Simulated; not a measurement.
TiC2 in space group P-3m1 (No. 164; Ti on 1a, C on 2d), PBEsol in a plane-wave PAW code, all energies at zero smearing, with the estimated change up to a 700 eV cutoff added, with one set of potentials and settings (totals compare only within such a set). Cell of 3 atoms (1 Ti, 2 C): -2966.274 eV.

```json
[
 {"element": "Ti", "reference phase": "P6/mmm, 3 atoms in the cell", "E (eV/atom)": "-2473.9163"},
 {"element": "C", "reference phase": "P6_3/mmc, 4 atoms in the cell", "E (eV/atom)": "-246.6953"}
]
```

Formation energy per atom, worked out: (-2966.274 − 1×(-2473.9163) − 2×(-246.6953))/3 = 0.344 eV/atom (33 kJ per mol of atoms), at 0 K, without zero-point energy or fitted corrections.

The start of the workflow was typed in or built on a structure type; neither database checked (COD, Materials Project) lists it. Whether it is the stable phase at ambient conditions was not checked. Symmetry was held in the PBEsol relaxation; whether a distortion lowers the energy is not shown. No spin polarisation was allowed. Its formation energy is positive at this level, so the cell may be metastable or incomplete. The references are the lowest solids computed at this level, not always the standard phases.

Potentials: the earlier of the program's two PAW sets. The files were generated under PBE; for other functionals the program regenerates the frozen cores, and for LDA and PBEsol the local potential too.
